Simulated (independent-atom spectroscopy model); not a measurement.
## Electron backscattering and penetration of Fe₃Sb₂Br₄O₄

Material: Fe₃Sb₂Br₄O₄, density 4.222 g/cm³ (from a DFT-relaxed cell). Monte Carlo simulation with 6000 electron tracks, free-atom Dirac elastic cross sections and the Joy-Luo stopping power; no straggling, secondaries or channelling.

Beam tilt 0° from the normal.

| beam (keV) | backscatter coefficient | mean exit energy / beam energy | depth holding 99 % of tracks (nm) | median deposition depth (nm) | radius holding 90 % of exits (nm) |
| --- | --- | --- | --- | --- | --- |
| 2 | 0.32 | 0.69 | 64 | 19 | 30 |
| 5 | 0.32 | 0.70 | 240 | 74 | 120 |
| 15 | 0.32 | 0.70 | 1400 | 420 | 790 |

Run: 0.82 s of CPU time on 1 thread of Intel(R) Xeon(R) Processor @ 2.60GHz (shared host), peak memory 0.87 GiB.
